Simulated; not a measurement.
LiGaO2:
```cif
data_GaLiO2
_chemical_formula_sum 'Ga1 Li1 O2'
_space_group_name_H-M_alt 'P 1'
_space_group_IT_number 1
_cell_length_a 5.16311
_cell_length_b 5.16311
_cell_length_c 5.16311
_cell_angle_alpha 33.158
_cell_angle_beta 33.158
_cell_angle_gamma 33.158
loop_
_space_group_symop_operation_xyz
  'x, y, z'
loop_
_atom_site_label
_atom_site_type_symbol
_atom_site_fract_x
_atom_site_fract_y
_atom_site_fract_z
_atom_site_occupancy
Ga1 Ga 0.00000 0.00000 0.00000 1
Li1 Li 0.50000 0.50000 0.50000 1
O1 O 0.25834 0.25834 0.25834 1
O2 O 0.74166 0.74166 0.74166 1
```

Relaxed with PBE.

Which orbitals make up the states near the band edges in plane-wave PAW PBE?

Top 1 eV of the valence band: O 2p 95 %. Bottom 1 eV of the conduction band: O 2s 30 %, Ga 4s 25 %, O 2p 21 %, Li 2s 20 %. Projections are on Löwdin-orthogonalised atomic valence shells; empty p or d shells of many metals are not among them.

Tabulate the density of states.

States/eV per cell of 4 atoms, in 0.25 eV bins, energy from the valence-band maximum.

```tsv
E (eV)	total	O 2p	Ga 4s	Ga 4p
-7.90	0.00	0.00	0.00	0.00
-7.65	0.00	0.00	0.00	0.00
-7.40	0.00	0.00	0.00	0.00
-7.15	0.00	0.00	0.00	0.00
-6.90	0.00	0.00	0.00	0.00
-6.65	0.00	0.00	0.00	0.00
-6.40	0.00	0.00	0.00	0.00
-6.15	0.00	0.00	0.00	0.00
-5.90	0.00	0.00	0.00	0.00
-5.65	0.57	0.35	0.17	0.00
-5.40	2.44	1.50	0.79	0.02
-5.15	1.30	0.78	0.38	0.02
-4.90	1.00	0.60	0.26	0.03
-4.65	1.91	1.21	0.34	0.13
-4.40	1.53	1.02	0.16	0.20
-4.15	1.59	1.11	0.07	0.28
-3.90	1.67	1.22	0.02	0.32
-3.65	1.02	0.76	0.00	0.19
-3.40	1.05	0.80	0.01	0.17
-3.15	1.04	0.81	0.02	0.15
-2.90	1.22	0.97	0.02	0.16
-2.65	1.49	1.21	0.02	0.18
-2.40	1.89	1.56	0.02	0.20
-2.15	2.42	2.04	0.02	0.24
-1.90	2.65	2.28	0.01	0.23
-1.65	2.40	2.10	0.01	0.16
-1.40	1.49	1.32	0.01	0.09
-1.15	1.96	1.77	0.01	0.07
-0.90	4.64	4.32	0.01	0.09
-0.65	3.50	3.30	0.00	0.06
-0.40	4.62	4.43	0.00	0.03
-0.15	4.58	4.43	0.00	0.01
0.10	0.03	0.03	0.00	0.00
0.35	0.00	0.00	0.00	0.00
0.60	0.00	0.00	0.00	0.00
0.85	0.00	0.00	0.00	0.00
1.10	0.00	0.00	0.00	0.00
1.35	0.00	0.00	0.00	0.00
1.60	0.00	0.00	0.00	0.00
1.85	0.00	0.00	0.00	0.00
2.10	0.00	0.00	0.00	0.00
2.35	0.00	0.00	0.00	0.00
2.60	0.00	0.00	0.00	0.00
2.85	0.00	0.00	0.00	0.00
3.10	0.00	0.00	0.00	0.00
3.35	0.00	0.00	0.00	0.00
3.60	0.00	0.00	0.00	0.00
3.85	0.01	0.00	0.00	0.00
4.10	0.04	0.01	0.01	0.00
4.35	0.07	0.01	0.02	0.00
4.60	0.10	0.02	0.03	0.00
4.85	0.15	0.04	0.04	0.00
5.10	0.20	0.06	0.06	0.01
5.35	0.23	0.07	0.07	0.01
5.60	0.26	0.09	0.08	0.01
5.85	0.32	0.11	0.10	0.02
6.10	0.39	0.14	0.13	0.02
6.35	0.54	0.19	0.19	0.04
6.60	1.09	0.36	0.48	0.06
6.85	1.84	0.59	0.94	0.05
7.10	1.30	0.41	0.64	0.09
7.35	1.17	0.33	0.52	0.17
7.60	1.00	0.25	0.38	0.21
7.85	0.45	0.04	0.02	0.26
8.10	0.57	0.05	0.03	0.32
8.35	0.75	0.07	0.04	0.42
8.60	0.98	0.09	0.06	0.54
```

Space group R-3m. The cell is a constructed one: a structure type filled with these elements; the Crystallography Open Database copy checked does not list it. COD files the formula under space group No. 33, so this cell is another polymorph or a model. Whether it is the stable phase at ambient conditions was not checked. The cell was relaxed with PBE under the symmetry of its start; its stability against distortions is not shown here. Scalar-relativistic: spin–orbit coupling is off unless named, which matters more the heavier the elements.

Potentials: the later of the program's two PAW sets.
